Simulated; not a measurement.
A starting guess for Mg:

```yaml
crystal:
  lattice:
    - [5.73782, 0.00000, 0.00000]
    - [-2.86891, 4.96910, 0.00000]
    - [0.00000, 0.00000, 5.69589]
  atoms:
    - { symbol: Mg, position: [0.00000, 0.00000, 0.26033] }
    - { symbol: Mg, position: [0.00000, 0.00000, 0.73967] }
    - { symbol: Mg, position: [0.33333, 0.66667, 0.50000] }
    - { symbol: Mg, position: [0.66667, 0.33333, 0.50000] }
    - { symbol: Mg, position: [0.00000, 0.50000, 0.00000] }
    - { symbol: Mg, position: [0.50000, 0.00000, 0.00000] }
    - { symbol: Mg, position: [0.50000, 0.50000, 0.00000] }
```

Problem. What pressure and largest force component does DFT-r²SCAN with PAW potentials find here?

Solution. 0.2 GPa and 0.38 eV/Å.

Problem. Cell and atoms are relaxed under the start's symmetry. What changes?

Solution. The volume grows by 0.6 % and the energy changes by -2 meV/atom; space group P6/mmm. Structure at the end of this first relaxation, on a coarse k-mesh:
```yaml
crystal:
  lattice:
    - [5.75857, 0.00000, 0.00000]
    - [-2.87928, 4.98707, 0.00000]
    - [0.00000, 0.00000, 5.68900]
  atoms:
    - { symbol: Mg, position: [0.00000, 0.00000, 0.25398] }
    - { symbol: Mg, position: [0.00000, 0.00000, 0.74602] }
    - { symbol: Mg, position: [0.33333, 0.66667, 0.50000] }
    - { symbol: Mg, position: [0.66667, 0.33333, 0.50000] }
    - { symbol: Mg, position: [0.00000, 0.50000, 0.00000] }
    - { symbol: Mg, position: [0.50000, 0.00000, 0.00000] }
    - { symbol: Mg, position: [0.50000, 0.50000, 0.00000] }
```

The start of the workflow was typed in or built on a structure type; the Crystallography Open Database copy checked does not list it. It is not the phase usual at ambient conditions (space group No. 194). The r²SCAN relaxation kept the symmetry of its start; whether a distortion lowers the energy is not shown.

Potentials: the earlier of the program's two PAW sets. The files were generated under PBE; for other functionals the program regenerates the frozen cores, and for LDA and PBEsol the local potential too.
